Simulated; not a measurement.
Input file for the program:

Input:
```yaml
crystal:
  lattice:
    - [0.0, 3.76, 3.76]
    - [3.76, 0.0, 3.76]
    - [3.76, 3.76, 0.0]
  atoms:
    - { symbol: C, position: [0.5706, 0.2882, 0.5706] }
    - { symbol: C, position: [0.9618, 0.6794, 0.6794] }
    - { symbol: C, position: [0.5706, 0.5706, 0.2882] }
    - { symbol: C, position: [0.6794, 0.9618, 0.6794] }
    - { symbol: C, position: [0.5706, 0.5706, 0.5706] }
    - { symbol: C, position: [0.6794, 0.6794, 0.6794] }
    - { symbol: C, position: [0.2882, 0.5706, 0.5706] }
    - { symbol: C, position: [0.6794, 0.6794, 0.9618] }
kpoints:
  mp_grid: { grid: [6, 6, 6] }
basis: { xc_grid: 2 }
hamiltonian:
  xc: pbesol
  pseudopotentials: { paw: { folder: ./paw }, kind: paw }
scf:
  occupations: { method: gaussian, width: 0.05 }
relax:
  f_tol: 0.02
  max_steps: 150
  cell: {}
output: { eigenvalues: true }
```

Output (shortened):

```
Pseudopotential: C, paw, valence charge 4
Functional definition: PBEsol
Crystal: 8 atoms, lattice volume = 106.315 Å³
Basis set: ecut = 420 eV, 2085 PW (Γ), exchange–correlation on 72×72×72 points (8 copies of the dense FFT grid, shifted against one another)
Bands: 24, of which v1, the nominal top of the filled ones, is band 16 counted from 1 (15 counted from 0)
Symmetry: 48 space group operations
Space group: Fd-3m (ITA 227), of the structure as read, at distance tolerance 4.7e-5 Å
k-points: 16 of 216
SCF iter   1: F=—  HF=-1966.968650 eV  |F-HF|=—  |Δ(HF+E_count)|=         —  Δρ=8.36e-2  dr2=9.68e0  ethr=3.10e-3  ⟨swp⟩=6.8  Hψ=2035  notcnv=0
preconditioner: auto → none
SCF iter   2: F=—  HF=-1963.179956 eV  |F-HF|=—  |Δ(HF+E_count)|=    3.79e0  Δρ=2.47e-2  dr2=3.99e-1  ethr=3.10e-3  ⟨swp⟩=3.9  Hψ=1073  notcnv=0  defer=47
SCF iter   3: F=—  HF=-1963.107771 eV  |F-HF|=—  |Δ(HF+E_count)|=   7.22e-2  Δρ=7.89e-3  dr2=2.70e-2  ethr=1.25e-3  ⟨swp⟩=2.6  Hψ=623  notcnv=0  defer=47
SCF iter   4: F=—  HF=-1963.112343 eV  |F-HF|=—  |Δ(HF+E_count)|=   4.57e-3  Δρ=8.93e-4  dr2=3.43e-4  ethr=8.43e-5  ⟨swp⟩=2.9  Hψ=594  notcnv=0  defer=47
SCF iter   5: F=—  HF=-1963.112602 eV  |F-HF|=—  |Δ(HF+E_count)|=   2.59e-4  Δρ=7.37e-5  dr2=1.97e-6  ethr=1.07e-6  ⟨swp⟩=2.7  Hψ=586  notcnv=0  defer=47
SCF iter   6: F=—  HF=-1963.112590 eV  |F-HF|=—  |Δ(HF+E_count)|=   1.20e-5  Δρ=5.89e-6  dr2=2.36e-8  ethr=3.13e-10  ⟨swp⟩=13.2  Hψ=2464  notcnv=0
SCF iter   7: F=-1963.112590 eV  HF=-1963.112590 eV  |F-HF|=8.89e-11  |Δ(HF+E_count)|=   6.27e-9  Δρ=9.94e-7  dr2=4.13e-10  ethr=7.37e-11  ⟨swp⟩=2.9  Hψ=1252  notcnv=0
SCF 1 converged in 7 iterations: F = -1963.112590 eV  dr2 = 4.13e-10
relax step   1: F+E_penalty+E_count = -1963.11258996 eV  Δ(F+E_penalty+E_count) = +0.000e0 eV  max|allowed force component| = 1.154e-1 eV/Å  Δτ_max = 0.0000 Å  P = -2.093 GPa  Ω = 106.315 Å³  (7 SCF iters, dr2 threshold 1.00e-7 eV, accepted)
Crystal: 8 atoms, lattice volume = 105.588 Å³
iter 1 solved again at ethr=8.63e-6 eV; its pass at ethr=3.10e-3 eV (dr2=2.76e-3 eV) is discarded
SCF iter   1: F=—  HF=-1963.121653 eV  |F-HF|=—  |Δ(HF+E_count)|=         —  Δρ=1.20e-3  dr2=2.53e-3  ethr=8.63e-6  ⟨swp⟩=1.1  Hψ=1827  notcnv=0
preconditioner: auto → none
SCF iter   2: F=—  HF=-1963.120623 eV  |F-HF|=—  |Δ(HF+E_count)|=   1.03e-3  Δρ=2.34e-4  dr2=6.96e-5  ethr=7.91e-6  ⟨swp⟩=2.0  Hψ=544  notcnv=0
SCF iter   3: F=—  HF=-1963.120589 eV  |F-HF|=—  |Δ(HF+E_count)|=   3.36e-5  Δρ=5.54e-5  dr2=3.33e-6  ethr=2.18e-7  ⟨swp⟩=2.4  Hψ=660  notcnv=0
SCF iter   4: F=-1963.120589 eV  HF=-1963.120589 eV  |F-HF|=5.55e-8  |Δ(HF+E_count)|=   1.19e-7  Δρ=1.27e-5  dr2=1.15e-7  ethr=2.50e-9  ⟨swp⟩=7.8  Hψ=1833  notcnv=0
SCF 2 converged in 4 iterations: F = -1963.120589 eV  dr2 = 1.15e-7
relax step   2: F+E_penalty+E_count = -1963.12058932 eV  Δ(F+E_penalty+E_count) = -7.999e-3 eV  max|allowed force component| = 8.297e-2 eV/Å  Δτ_max = 0.0000 Å  P = -0.952 GPa  Ω = 105.588 Å³  energy of the carried Pulay correction = +1.060e-3 eV  (4 SCF …
Crystal: 8 atoms, lattice volume = 105.030 Å³
iter 1 solved again at ethr=6.79e-6 eV; its pass at ethr=3.10e-3 eV (dr2=2.17e-3 eV) is discarded
SCF iter   1: F=—  HF=-1963.124297 eV  |F-HF|=—  |Δ(HF+E_count)|=         —  Δρ=1.07e-3  dr2=2.07e-3  ethr=6.79e-6  ⟨swp⟩=1.1  Hψ=1818  notcnv=0
preconditioner: auto → none
SCF iter   2: F=—  HF=-1963.123468 eV  |F-HF|=—  |Δ(HF+E_count)|=   8.29e-4  Δρ=1.40e-4  dr2=2.86e-5  ethr=6.46e-6  ⟨swp⟩=2.3  Hψ=574  notcnv=0
SCF iter   3: F=—  HF=-1963.123449 eV  |F-HF|=—  |Δ(HF+E_count)|=   1.98e-5  Δρ=5.02e-5  dr2=2.57e-6  ethr=2.50e-9  ⟨swp⟩=8.9  Hψ=2099  notcnv=0
SCF iter   4: F=-1963.123449 eV  HF=-1963.123449 eV  |F-HF|=3.22e-8  |Δ(HF+E_count)|=   4.64e-7  Δρ=7.18e-6  dr2=3.52e-8  ethr=2.50e-9  ⟨swp⟩=5.6  Hψ=1586  notcnv=0
SCF 3 converged in 4 iterations: F = -1963.123449 eV  dr2 = 3.52e-8
relax step   3: F+E_penalty+E_count = -1963.12344921 eV  Δ(F+E_penalty+E_count) = -2.860e-3 eV  max|allowed force component| = 2.196e-3 eV/Å  Δτ_max = 0.0007 Å  P = +0.015 GPa  Ω = 105.030 Å³  energy of the carried Pulay correction = +1.881e-3 eV  (4 SCF …
Crystal: 8 atoms, lattice volume = 105.030 Å³
iter 1 solved again at ethr=4.07e-7 eV; its pass at ethr=3.10e-3 eV (dr2=1.30e-4 eV) is discarded
SCF iter   1: F=—  HF=-1963.121429 eV  |F-HF|=—  |Δ(HF+E_count)|=         —  Δρ=4.36e-5  dr2=2.87e-7  ethr=4.07e-7  ⟨swp⟩=3.0  Hψ=3082  notcnv=0
preconditioner: auto → none
SCF iter   2: F=—  HF=-1963.121417 eV  |F-HF|=—  |Δ(HF+E_count)|=   1.20e-5  Δρ=2.13e-5  dr2=6.18e-8  ethr=8.98e-10  ⟨swp⟩=2.1  Hψ=647  notcnv=0
SCF iter   3: F=—  HF=-1963.121418 eV  |F-HF|=—  |Δ(HF+E_count)|=   2.11e-7  Δρ=3.10e-6  dr2=4.99e-9  ethr=1.93e-10  ⟨swp⟩=2.7  Hψ=616  notcnv=0
SCF iter   4: F=—  HF=-1963.121418 eV  |F-HF|=—  |Δ(HF+E_count)|=   1.86e-9  Δρ=6.05e-7  dr2=1.19e-10  ethr=1.56e-11  ⟨swp⟩=2.4  Hψ=594  notcnv=0
SCF iter   5: F=-1963.121418 eV  HF=-1963.121418 eV  |F-HF|=7.28e-12  |Δ(HF+E_count)|=  1.12e-10  Δρ=1.02e-7  dr2=2.82e-12  ethr=1.00e-12  ⟨swp⟩=6.5  Hψ=1559  notcnv=0
SCF 4 converged in 5 iterations: F = -1963.121418 eV  dr2 = 2.82e-12
relax step   4: F+E_penalty+E_count = -1963.12141767 eV  Δ(F+E_penalty+E_count) = +2.032e-3 eV  max|allowed force component| = 2.251e-3 eV/Å  Δτ_max = 0.0000 Å  P = -0.012 GPa  Ω = 105.030 Å³  stress off target by 1.25e-2 GPa  SCF on the basis re-selected at …
basis re-selected at this cell: Δ(F+E_penalty+E_count) = +2.032e-3 eV, ΔP = -0.027 GPa vs the last step
the relaxation is at rest under the 48 symmetry operations that the run kept from its start: a minimum is not shown …
SCF converged after 5 iterations
Stability not checked: this state was not tested for a lower state beside it, because too few of the mixer's solves of this state at the end of the SCF gave a …
Free energy (F): -1963.121418 eV
Harris-Foulkes:  -1963.121418 eV  (|F-HF|=7.28e-12)
Internal energy: -1963.121418 eV  (E = F + TS)
E sigma→0 (E₀):  -1963.121418 eV
Fermi energy:    5.518358 eV
--- Per-component energies (eV) ---
  E_band       = -191.944095
  E_kinetic    = 715.088411
  E_local      = -2065.525241  (includes V_loc(G=0)·N_el)
  E_nonlocal   = 183.299282
  E_hartree    = 749.008105
  E_xc         = -371.557772
  E_vxc        = -459.218061  (∫ρ·V_xc dr)
  E_paw        = -769.571364  (= ΣΔE_a)
  E_vpaw       = -63.604849  (= ΣTr[D̂ρ^β])
  E_aug_tail   = 0.000150  (compensation charges beyond the density's cutoff)
  E_ewald      = -404.031793
  E_core_change = 0.168804  (= ΣΔE_core)
  E_smearing   =  0.000000  (= −TS)
  E_closure    =  0.000000  (closes the sum)
  Σ components = -1963.121418   (vs F -1963.121418, Δ=0.00e0)
  [band-id]    e_kinetic+e_local+e_nonlocal+2·e_hartree+e_vxc+e_vpaw+e_augmentation_tail = -191.944097   (vs E_band -191.944095, Δ=-2.41e-6)
--- Forces (eV/Å), atoms counted from 1 ---
  atom   1  C      0.00225055    -0.00225055     0.00225055
  atom   2  C      0.00225055    -0.00225055    -0.00225055
  atom   3  C      0.00225055     0.00225055    -0.00225055
  atom   4  C     -0.00225055     0.00225055    -0.00225055
  atom   5  C     -0.00225055    -0.00225055    -0.00225055
  atom   6  C      0.00225055     0.00225055     0.00225055
  atom   7  C     -0.00225055     0.00225055     0.00225055
  atom   8  C     -0.00225055    -0.00225055     0.00225055
  max |Σ_I F_I| component: 9.28e-17 eV/Å
--- Stress (GPa, compression-positive) ---
       -0.012460       0.000000       0.000000
        0.000000      -0.012460       0.000000
        0.000000       0.000000      -0.012460
  P = ⅓ Tr σ = -0.0125 GPa (-0.125 kbar)
--- Band table (eV; the first three rows and the last of 16) ---
  k-point 0: bands = ["-18.5776", "-17.7044", "-10.0310", "-10.0310", "-10.0310", "-8.4634", "-6.2538", "-6.2538", "-6.2538", "-1.5287", "-1.5287", "-1.5287", "-1.4027", "-1.4027", "4.3913", "4.3913", "6.6459", "6.6459", "6.6459", "6.9610", "9.3638", …
  k-point 1: bands = ["-18.5377", "-17.7515", "-10.0657", "-10.0657", "-10.0281", "-8.6052", "-6.1077", "-6.1077", "-5.8972", "-2.0675", "-2.0675", "-1.8535", "-0.9214", "-0.9214", "3.7607", "3.7607", "6.6537", "6.9836", "7.3295", "7.3295", "9.4543", …
  k-point 2: bands = ["-18.4391", "-17.8640", "-10.1312", "-10.1312", "-10.0273", "-8.8161", "-5.7850", "-5.7850", "-5.0868", "-2.6577", "-2.6028", "-2.6028", "-0.5262", "-0.5262", "2.9303", "2.9303", "6.6692", "7.2234", "8.1149", "8.1149", "9.2161", …
  k-point 15: bands = ["-18.1596", "-18.1596", "-10.3105", "-10.3105", "-9.4355", "-9.4355", "-4.7508", "-4.7508", "-4.1452", "-4.1452", "-3.5752", "-3.5752", "0.5636", "0.5636", "1.3080", "1.3080", "7.8398", "7.8398", "8.9707", "8.9707", "9.5916", "9.5916", …
--- Relaxed structure (3 steps of the walk, 3 accepted, 1 SCFs on fresh bases) ---
  F+E_penalty+E_count = -1963.12141767 eV   max|allowed force component| = 2.251e-3 eV/Å   (the final SCF, on the basis selected at the relaxed cell)
  cell:  # Å, volume = 105.0299 Å³
    - [0.0, 3.7447918461109087, 3.7447918461109087]
    - [3.7447918461109087, 0.0, 3.7447918461109087]
    - [3.7447918461109087, 3.7447918461109087, 0.0]
  atoms:
    - { symbol: C, position: [0.5705470193530714, 0.28835894194078626, 0.5705470193530714] }
    - { symbol: C, position: [0.961641058059214, 0.6794529806469288, 0.6794529806469288] }
    - { symbol: C, position: [0.5705470193530714, 0.5705470193530714, 0.28835894194078626] }
    - { symbol: C, position: [0.6794529806469288, 0.961641058059214, 0.6794529806469288] }
    - { symbol: C, position: [0.5705470193530714, 0.5705470193530714, 0.5705470193530714] }
    - { symbol: C, position: [0.6794529806469288, 0.6794529806469288, 0.6794529806469288] }
    - { symbol: C, position: [0.28835894194078626, 0.5705470193530714, 0.5705470193530714] }
    - { symbol: C, position: [0.6794529806469288, 0.6794529806469288, 0.961641058059214] }
```

Cost: roughly 20 core-seconds on shared cores.

The start of the workflow was typed in or built on a structure type. It is T-carbon, a low-density carbon allotrope in which a tetrahedron of four C atoms takes the place of each atom of diamond; it shares diamond's space group but is not diamond. The PBEsol relaxation kept the symmetry of its start; its stability against distortions is not shown here.

Potentials: the earlier of the program's two PAW sets. The files were generated under PBE; for other functionals the program regenerates the frozen cores, and for LDA and PBEsol the local potential too.

The program is a plane-wave DFT code.
